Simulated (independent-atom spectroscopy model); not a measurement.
X-ray reflectivity of ZrO₂ / MgO

Simulated: specular X-ray reflectivity by Parratt recursion with Névot-Croce roughness and Henke factors; no beam divergence or background; θ is the grazing angle of incidence, not 2θ. Photon energy 10000 eV; layers from the top.

```tsv
layer	density (g/cm³)	thickness (nm)	roughness of its top (nm)
ZrO₂	5.05	9.22	0.21
MgO	3.58	substrate	0.46
```

(θ (°), log₁₀ R): (0.100, -0.01), (0.150, -0.02), (0.200, -0.04), (0.250, -0.46), (0.300, -0.90), (0.350, -1.37), (0.400, -1.87), (0.450, -2.30), (0.500, -2.45), (0.550, -2.47), (0.600, -2.53), (0.650, -2.67), (0.700, -2.89), (0.750, -3.16), (0.800, -3.40), (0.850, -3.47), (0.900, -3.45), (0.950, -3.45), (1.000, -3.51), (1.050, -3.65), (1.100, -3.84), (1.150, -4.03), (1.200, -4.14), (1.250, -4.14), (1.300, -4.11), (1.350, -4.13), (1.400, -4.20), (1.450, -4.33), (1.500, -4.49), (1.550, -4.61), (1.600, -4.66), (1.650, -4.65), (1.700, -4.65), (1.750, -4.68), (1.800, -4.76), (1.850, -4.88), (1.900, -4.99), (1.950, -5.07), (2.000, -5.10), (2.050, -5.10)

The reflectivity stays below one half from 0.25° on. Away from its ends the grid shows 2 minima deeper than 0.02 in log₁₀ R, and log₁₀ R is -5.1 at 2.05°.
